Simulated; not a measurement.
HfO2 (rutile)

```yaml
crystal:
  lattice:
    - [4.83011, 0.00000, 0.00000]
    - [0.00000, 4.83011, 0.00000]
    - [0.00000, 0.00000, 3.20974]
  atoms:
    - { symbol: Hf, position: [0.00000, 0.00000, 0.00000] }
    - { symbol: Hf, position: [0.50000, 0.50000, 0.50000] }
    - { symbol: O, position: [0.19497, 0.80503, 0.50000] }
    - { symbol: O, position: [0.80503, 0.19497, 0.50000] }
    - { symbol: O, position: [0.69497, 0.69497, 0.00000] }
    - { symbol: O, position: [0.30503, 0.30503, 0.00000] }
```

Two coordinates are scanned: the volume, and the ratio of the stretch along z (the conventional c axis) to the stretch across it. Atoms keep their fractional coordinates.

All values below come from PBEsol (plane waves to 420 eV, PAW, scalar-relativistic). k mesh 7×7×10 (Γ-centred), Fermi-Dirac smearing 0.05 eV. Stress and pressure are positive under compression. As the atoms are clamped, bonds stretch with the cell, which overstates energies and stresses. HfO2 is run without spin polarisation. HfO2 was relaxed with its symmetry unable to fall. Spin-orbit coupling is left out, though Hf is heavy. This structure of HfO2 comes from the Materials Project and wasn't matched to a measured cell, so whether it has been observed is unchecked; at ambient conditions pure HfO2 is monoclinic (space group No. 14), and the cubic fluorite phase (No. 225) belongs to high temperature.

Changes of P (GPa) from the point V/V₀ = 1.000, (c/a)/(c/a)₀ = 1.000 when one coordinate moves alone (two changes are said to add if the coupling is within 5 % of the smaller one, nearly so within 20 %):

| point | change |
|---|---|
| V/V₀ = 1.000, (c/a)/(c/a)₀ = 0.960 | 1.98 |
| V/V₀ = 1.000, (c/a)/(c/a)₀ = 0.973 | 1.25 |
| V/V₀ = 1.000, (c/a)/(c/a)₀ = 0.987 | 0.59 |
| V/V₀ = 0.960, (c/a)/(c/a)₀ = 1.000 | 10.19 |
| V/V₀ = 0.973, (c/a)/(c/a)₀ = 1.000 | 6.56 |
| V/V₀ = 0.987, (c/a)/(c/a)₀ = 1.000 | 3.16 |
| V/V₀ = 1.013, (c/a)/(c/a)₀ = 1.000 | -2.95 |
| V/V₀ = 1.027, (c/a)/(c/a)₀ = 1.000 | -5.71 |
| V/V₀ = 1.040, (c/a)/(c/a)₀ = 1.000 | -8.27 |
| V/V₀ = 1.000, (c/a)/(c/a)₀ = 1.013 | -0.53 |
| V/V₀ = 1.000, (c/a)/(c/a)₀ = 1.027 | -0.99 |
| V/V₀ = 1.000, (c/a)/(c/a)₀ = 1.040 | -1.39 |

Problem. Do the two effects add at V/V₀ = 0.973, (c/a)/(c/a)₀ = 0.960? Give the computed change.

Solution. The sum of the single changes is 6.56 + (1.98) = 8.54; the calculation gives 8.71, so the coupling contributes 0.17 (under 20 % of the smaller single change, nearly additive).

Problem. What is the change at V/V₀ = 1.013, (c/a)/(c/a)₀ = 0.973, where both move, and how far is it from the sum?

Solution. The sum of the single changes is -2.95 + (1.25) = -1.70; the calculation gives -1.75, so they add (within 5 % of the smaller single change).

Problem. Do the two effects add at V/V₀ = 1.013, (c/a)/(c/a)₀ = 1.040? Give the computed change.

Solution. The sum of the single changes is -2.95 + (-1.39) = -4.34; the calculation gives -4.28, so they add (within 5 % of the smaller single change).

(Under strain, the slope of the energy per volume gives the stress and its curvature an elastic modulus.)
